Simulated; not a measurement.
**Sc$_{6}$H: single run**

The command:

```bash
dft run input.yaml --threads 1 --pin off --max-ram 2560MiB --backend cpu --events-out ev --progress --plain --runs-dir out
```

input.yaml:

```yaml
crystal:
  lattice:
    - [2.79101, 4.834169, 0.0]
    - [-2.79101, 4.834169, 0.0]
    - [-2.79101, 1.611387, 5.097903]
  atoms:
    - { symbol: H, position: [0.0, 0.0, 0.0] }
    - { symbol: Sc, position: [0.375, 0.84, 0.24] }
    - { symbol: Sc, position: [0.785, 0.135, 0.24] }
    - { symbol: Sc, position: [0.08, 0.545, 0.24] }
    - { symbol: Sc, position: [0.625, 0.16, 0.76] }
    - { symbol: Sc, position: [0.215, 0.865, 0.76] }
    - { symbol: Sc, position: [0.92, 0.455, 0.76] }
  symmetry: { tolerance: 0.0003 }
kpoints:
  mp_grid: { grid: [5, 5, 5], shift: [0, 0, 0] }
magnetization:
  spin_polarized: false
scf:
  occupations: { method: fermi_dirac }
  algorithm: density_mixing
  lower_state_search: standard
hamiltonian:
  pseudopotentials: { kind: paw }
  xc: pbe
  hubbard:
    projectors: all-electron-ortho-atomic
    sites: [{ species: Sc, l: d, u_eff: 1.19 }]
basis:
  ecutwfc: 420
output:
  forces: true
  stress: true
  eigenvalues: true
  write_density: true
  write_potential: true
  elf: true
  volumetric_format: npy
```

Origin of the cell: a known structure type with other elements, at an estimated volume, so it need not be a known compound.

The smearing width isn't typed, so it takes its default of 0.1 eV.

Output (shortened):

```
SCF iter   1: F=—  HF=-12824.608561 eV  Δρ=3.73e-2  dr2=3.23e0
SCF iter   2: F=—  HF=-12824.223264 eV  Δρ=2.00e-2  dr2=1.06e0
SCF iter   3: F=—  HF=-12824.066699 eV  Δρ=3.20e-3  dr2=2.07e-2
SCF iter   4: F=—  HF=-12824.066604 eV  Δρ=1.05e-3  dr2=1.38e-3
SCF iter   5: F=—  HF=-12824.066885 eV  Δρ=2.29e-4  dr2=8.70e-5
SCF iter   6: F=—  HF=-12824.067030 eV  Δρ=6.71e-5  dr2=5.17e-6
SCF iter   7: F=—  HF=-12824.067029 eV  Δρ=1.91e-5  dr2=6.16e-7
SCF iter   8: F=-12824.067029 eV  HF=-12824.067029 eV  Δρ=5.51e-6  dr2=3.80e-8
SCF 1 converged in 8 iterations: F = -12824.067029 eV  dr2 = 3.80e-8
SCF converged after 8 iterations
Free energy (F): -12824.067029 eV
Harris-Foulkes:  -12824.067029 eV  (|F-HF|=8.47e-9)
Internal energy: -12823.722065 eV  (E = F + TS)
E sigma→0 (E₀):  -12823.894547 eV
Entropy (-TS):   -0.344964 eV (-49.281 meV/atom)
Fermi energy:    10.525625 eV
--- Per-component energies (eV) ---
  E_band       = -939.512719
  E_kinetic    = 1591.925566
  E_local      = -5053.109636  (includes V_loc(G=0)·N_el)
  E_nonlocal   = 504.363192
  E_hartree    = 1752.337319
  E_xc         = -638.848445
  E_vxc        = -791.858577  (∫ρ·V_xc dr)
  E_hubbard    = 5.640099  (on-site DFT+U / exact-exchange correction)
  E_vhub       = 4.164749  (the Hubbard potential's part of the band-sum identity)
  E_paw        = -5735.395074  (= ΣΔE_a)
  E_vpaw       = -699.680023  (= ΣTr[D̂ρ^β])
  E_aug_tail   = -0.001215  (compensation charges beyond the density's cutoff)
  E_ewald      = -5250.633871
  E_smearing   = -0.344964  (= −TS)
  Σ components = -12824.067029   (vs F -12824.067029, Δ=0.00e0)
--- Forces (eV/Å), atoms counted from 1 ---
  atom   1  H      0.000000     0.000000     0.000000
  atom   2  Sc     1.417796     2.368776     0.941840
  atom   3  Sc    -2.760318     0.043459     0.941839
  atom   4  Sc     1.342522    -2.412235     0.941838
  atom   5  Sc    -1.417796    -2.368776    -0.941840
  atom   6  Sc     2.760318    -0.043459    -0.941839
  atom   7  Sc    -1.342522     2.412235    -0.941838
  max |Σ_I F_I| component: 2.22e-16 eV/Å
--- Stress (GPa, compression-positive) ---
       11.612847       0.000000       0.000000
       -0.000000      11.612847       0.000000
       -0.000000       0.000000      10.061981
  P = ⅓ Tr σ = 11.0959 GPa (110.959 kbar)
Occupation matrices written to <dir>
```

Caveats: no moments, though an odd count or open d shells may carry them; the k mesh is coarse if the cell is a metal.

The run took 6.5 s on 1 thread of Intel(R) Xeon(R) 6975P-C (Granite Rapids), on a shared host, peak memory 0.59 GiB, from the program's own first density.
